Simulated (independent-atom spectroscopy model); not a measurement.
**Ion backscattering of Li₄Mn₃V₃Fe₂O₁₆**

Material: Li₄Mn₃V₃Fe₂O₁₆, density 4.058 g/cm³ (from a DFT-relaxed cell). Simulated ion backscattering from a thin film (Rutherford cross sections with L'Ecuyer screening, mean atomic weights, no energy loss or resonances); ideal resolution, and atoms about as light as the ion give no peak.

Conditions: 1.5 MeV ⁴He ions, scattering angle 120°.

| energy (keV) | assignment | relative intensity | kinematic factor | cross section (b/sr) |
| --- | --- | --- | --- | --- |
| 202 | Li | 1.2 | 0.1344 | 0.0228 |
| 695 | O | 51.3 | 0.4635 | 0.243 |
| 1184 | V | 84.6 | 0.7896 | 2.14 |
| 1205 | Mn | 100.0 | 0.8033 | 2.53 |
| 1209 | Fe | 72.1 | 0.8062 | 2.74 |
